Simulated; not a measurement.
A run. Input:

Input:
```yaml
crystal:
  lattice:
    - [0.0, 2.653275865, 2.653275865]
    - [2.653275865, 0.0, 2.653275865]
    - [2.653275865, 2.653275865, 0.0]
  atoms:
    - { symbol: K, position: [0.0, 0.0, 0.0] }
    - { symbol: F, position: [0.5, 0.5, 0.5] }
kpoints:
  mp_grid: { grid: [9, 9, 9] }
  band_path:
    path:
      - [[0.0, 0.0, 0.0], [0.5, 0.0, 0.5], [0.625, 0.25, 0.625]]  # Γ-X-U
      - [[0.375, 0.375, 0.75], [0.0, 0.0, 0.0], [0.5, 0.5, 0.5], [0.5, 0.25, 0.75], [0.5, 0.0, 0.5]]  # K-Γ-L-W-X
      - [VBM, CBM]
    npoints: 18
basis: { xc_grid: 2 }
hamiltonian:
  xc: pbesol
  pseudopotentials: { kind: paw }
scf:
  n_extra_bands: 8
  convergence: { dr2_threshold: 0.0000000001 }
  occupations: { method: fixed }
checkpoint: { write: static.run }
output:
  forces: true
  stress: true
  eigenvalues: true
  cutoff_correction: 700 eV
  dos:
    e_range: [-15.0, 12.0]
    de: 0.05
    nscf_kmesh: { grid: [14, 14, 14] }
    projected: { site_lists: { cell: [F, K] } }
```

Output (shortened):

```
Pseudopotential: K, paw, valence charge 9
Pseudopotential: F, paw, valence charge 7
Functional definition: PBEsol
Crystal: 2 atoms, lattice volume = 37.357 Å³
Basis set: ecut = 420 eV, 725 PW (Γ), exchange–correlation on 54×54×54 points (8 copies of the dense FFT grid, shifted against one another)
Bands: 16, of which v1, the nominal top of the filled ones, is band 8 counted from 1 (7 counted from 0)
Symmetry: 48 space group operations
Space group: Fm-3m (ITA 225), of the structure as read, at distance tolerance 3.3e-5 Å
k-points: 35 of 729
SCF iter   1: F=—  HF=-2319.113517 eV  |F-HF|=—  |Δ(HF+E_count)|=         —  Δρ=9.72e-3  dr2=2.30e-2  ethr=1.77e-3  ⟨swp⟩=4.6  Hψ=2718  notcnv=0  defer=192
preconditioner: auto → none
SCF iter   2: F=—  HF=-2319.107099 eV  |F-HF|=—  |Δ(HF+E_count)|=   6.42e-3  Δρ=4.87e-3  dr2=5.15e-3  ethr=1.44e-4  ⟨swp⟩=2.0  Hψ=1157  notcnv=0  defer=208
SCF iter   3: F=—  HF=-2319.105671 eV  |F-HF|=—  |Δ(HF+E_count)|=   1.43e-3  Δρ=8.18e-4  dr2=1.63e-4  ethr=3.22e-5  ⟨swp⟩=2.0  Hψ=821  notcnv=0  defer=207
SCF iter   4: F=—  HF=-2319.105675 eV  |F-HF|=—  |Δ(HF+E_count)|=   4.36e-6  Δρ=2.74e-4  dr2=8.96e-6  ethr=1.02e-6  ⟨swp⟩=3.0  Hψ=821  notcnv=0  defer=208
SCF iter   5: F=—  HF=-2319.105681 eV  |F-HF|=—  |Δ(HF+E_count)|=   5.50e-6  Δρ=5.07e-5  dr2=7.32e-7  ethr=5.60e-8  ⟨swp⟩=2.0  Hψ=805  notcnv=0  defer=61
SCF iter   6: F=—  HF=-2319.105681 eV  |F-HF|=—  |Δ(HF+E_count)|=   4.02e-8  Δρ=1.03e-5  dr2=3.36e-8  ethr=4.57e-9  ⟨swp⟩=2.0  Hψ=609  notcnv=0  defer=56
SCF iter   7: F=-2319.105681 eV  HF=-2319.105681 eV  |F-HF|=1.76e-10  |Δ(HF+E_count)|=   2.29e-8  Δρ=4.61e-7  dr2=7.35e-11  ethr=1.00e-12  ⟨swp⟩=9.1  Hψ=3892  notcnv=0
SCF 1 converged in 7 iterations: F = -2319.105681 eV  dr2 = 7.35e-11
NSCF: frozen V_eff on 16 k-points
NSCF: frozen V_eff on 16 k-points
NSCF: frozen V_eff on 16 k-points
NSCF: frozen V_eff on 6 k-points
NSCF: frozen V_eff on 2 k-points
NSCF: frozen V_eff on 2 k-points
NSCF: frozen V_eff on 2 k-points
NSCF: frozen V_eff on 2 k-points
NSCF: frozen V_eff on 2 k-points
NSCF: frozen V_eff on 129 k-points
NSCF: frozen V_eff on 104 k-points
SCF converged after 7 iterations
Free energy (F): -2319.105681 eV
Harris-Foulkes:  -2319.105681 eV  (|F-HF|=1.76e-10)
Internal energy: -2319.105681 eV  (E = F + TS)
E sigma→0 (E₀):  -2319.105681 eV
Estimated correction to a cutoff of 700 eV: -0.005680 eV
Fermi energy:    1.502050 eV
--- Per-component energies (eV) ---
  E_band       = -122.921431
  E_kinetic    = 461.300045
  E_local      = -1098.652446  (includes V_loc(G=0)·N_el)
  E_nonlocal   = 87.235612
  E_hartree    = 394.376054
  E_xc         = -213.274809
  E_vxc        = -266.600581  (∫ρ·V_xc dr)
  E_paw        = -955.263671  (= ΣΔE_a)
  E_vpaw       = -94.958405  (= ΣTr[D̂ρ^β])
  E_aug_tail   = 0.002027  (compensation charges beyond the density's cutoff)
  E_ewald      = -994.978821
  E_core_change = 0.150328  (= ΣΔE_core)
  E_smearing   =  0.000000  (= −TS)
  E_closure    =  0.000000  (closes the sum)
  Σ components = -2319.105681   (vs F -2319.105681, Δ=0.00e0)
  [band-id]    e_kinetic+e_local+e_nonlocal+2·e_hartree+e_vxc+e_vpaw+e_augmentation_tail = -122.921640   (vs E_band -122.921431, Δ=-2.08e-4)
--- Forces (eV/Å), atoms counted from 1 ---
  atom   1  K      0.00000000     0.00000000     0.00000000
  atom   2  F      0.00000000     0.00000000     0.00000000
  max |Σ_I F_I| component: 0.0 eV/Å
--- Stress (GPa, compression-positive) ---
       -0.003355       0.000000       0.000000
        0.000000      -0.003355       0.000000
        0.000000       0.000000      -0.003355
  P = ⅓ Tr σ = -0.0034 GPa (-0.034 kbar)
--- Band table (eV; the first three rows and the last of 35) ---
  k-point 0: bands = ["-24.3940", "-17.0362", "-7.6919", "-7.6919", "-7.6919", "1.5020", "1.5020", "1.5020", "7.6540", "12.1911", "12.1911", "12.1911", "13.8498", "13.8498", "18.2864", "25.9736"]
  k-point 1: bands = ["-24.3816", "-17.0480", "-7.7268", "-7.6964", "-7.6964", "1.3826", "1.4566", "1.4566", "8.0083", "11.9759", "12.3610", "12.3610", "13.9666", "13.9666", "18.8902", "24.5298"]
  k-point 2: bands = ["-24.3497", "-17.0782", "-7.8144", "-7.7079", "-7.7079", "1.1128", "1.3436", "1.3436", "8.9220", "11.6312", "12.8029", "12.8029", "14.3216", "14.3216", "19.9340", "22.7072"]
  k-point 34: bands = ["-24.2611", "-17.0904", "-8.1268", "-8.0760", "-7.7858", "1.0687", "1.3028", "1.3586", "10.9487", "11.4470", "12.7920", "14.9913", "15.5297", "16.4490", "17.4023", "18.0905"]
```

Cost: very roughly 5 core-seconds on shared cores.

Symmetry was held in the PBEsol relaxation.

Potentials: the later of the program's two PAW sets.

The program is a plane-wave DFT code.
